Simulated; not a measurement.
ZnSiP₂ (chalcopyrite)

```
CELL_PARAMETERS angstrom
     -2.70935     2.70935     5.26972
      2.70935    -2.70935     5.26972
      2.70935     2.70935    -5.26972
ATOMIC_POSITIONS crystal
  Zn 0.75000 0.25000 0.50000
  Zn 0.00000 0.00000 0.00000
  Si 0.25000 0.75000 0.50000
  Si 0.50000 0.50000 0.00000
  P  0.14230 0.12500 0.51730
  P  0.60770 0.62500 0.48270
  P  0.37500 0.85770 0.98270
  P  0.87500 0.39230 0.01730
```

The slice is a (1 0 -1) plane (indices of the conventional cell) through the point (0.000, 0.000, 0.000) (fractional), spanned by u = [101] and v = [121] in vectors of this cell: u (5.42 Å) and v (11.85 Å, at 90° to u). It covers one period; positions are fractions (u, v).

Method: PBE (plane waves to 420 eV, PAW, scalar-relativistic). k mesh 9×9×9. Inside the PAW spheres the values are not all-electron values, and peaks at nuclei hang on which shells count as valence. Relaxed ZnSiP2 has the space group of a phase filed in the COD or a table of measured cells, and wasn't matched to it further. ZnSiP2 was relaxed with its symmetry unable to fall.

Problem. Sketch the electron localisation function (ELF) on this plane as a map.

Solution. 
```
|002222000011556622|
|221111001166889977|
|330000004499996688|
|110011114499997777|
|224466553344666633|
|228899773300001111|
|449999886611000011|
|227788994411110000|
|001144221111111100|
|00001111xxxx111100|
|003377331111111100|
|337799994411110000|
|779966886600000022|
|779988774400001122|
|336666552222665544|
|110011112255998855|
|330000002277998888|
|221100001155889977|
|002211000000334422|
|xx0022000000002200|
```
Scale: ten equal steps from 0.01 (start of '0') to 0.91 (end of '9'), in the order '0123456789'. Values: electron localisation function (ELF). The map has 9 points along u (two characters each, u = 0 at the left) and 20 along v (v = 0 in the bottom row). Points within 0.5 Å of a nucleus are blanked (x), as the pseudised field means little there.
